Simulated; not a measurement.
## Profile along the Al–As line in AlAs (wurtzite)

AlAs (wurtzite)

```
CELL_PARAMETERS angstrom
      4.00332     0.00000     0.00000
     -2.00166     3.46698     0.00000
      0.00000     0.00000     6.58051
ATOMIC_POSITIONS crystal
  Al 0.66667 0.33333 0.99985
  Al 0.33333 0.66667 0.49985
  As 0.66667 0.33333 0.62535
  As 0.33333 0.66667 0.12535
```

Fields along a shortest Al–As line of a (1 -1 0 0) plane (2.46 Å), from Al to As, interpolated on the slice's grid (step about 0.2 Å). These are PBEsol (plane waves to 420 eV, PAW, scalar-relativistic) values and carry that method's errors. k mesh 10×10×5. These are valence fields of a PAW run, semicore shells included where kept as valence: close to a nucleus they are smooth pseudo fields. AlAs was placed on the wurtzite prototype; in this space group it isn't among the measured cells at hand, so whether it has been observed is unchecked; the measured ambient cells at hand have space group No. 216. AlAs was relaxed with its symmetry unable to fall. The PAW data are the program's earlier set.

```json
[
 {"distance from Al (Å)": "0.00", "valence electron density (e/Å³)": "0.05", "electron localisation function": "x"},
 {"distance from Al (Å)": "0.25", "valence electron density (e/Å³)": "0.06", "electron localisation function": "x"},
 {"distance from Al (Å)": "0.49", "valence electron density (e/Å³)": "0.12", "electron localisation function": "x"},
 {"distance from Al (Å)": "0.74", "valence electron density (e/Å³)": "0.25", "electron localisation function": "0.75"},
 {"distance from Al (Å)": "0.98", "valence electron density (e/Å³)": "0.36", "electron localisation function": "0.92"},
 {"distance from Al (Å)": "1.23", "valence electron density (e/Å³)": "0.47", "electron localisation function": "0.90"},
 {"distance from Al (Å)": "1.48", "valence electron density (e/Å³)": "0.64", "electron localisation function": "0.81"},
 {"distance from Al (Å)": "1.72", "valence electron density (e/Å³)": "1.11", "electron localisation function": "0.65"},
 {"distance from Al (Å)": "1.97", "valence electron density (e/Å³)": "5.71", "electron localisation function": "x"},
 {"distance from Al (Å)": "2.21", "valence electron density (e/Å³)": "27.36", "electron localisation function": "x"},
 {"distance from Al (Å)": "2.46", "valence electron density (e/Å³)": "46.14", "electron localisation function": "x"}
]
```

x: too close to a nucleus for the ELF to mean much.

Density on the Al–As line (2.46 Å) at its midpoint: 0.47 e/Å³. ELF at that point: 0.90. ELF maximum in the middle third of the Al–As line: 0.92, 1.0 Å from Al.
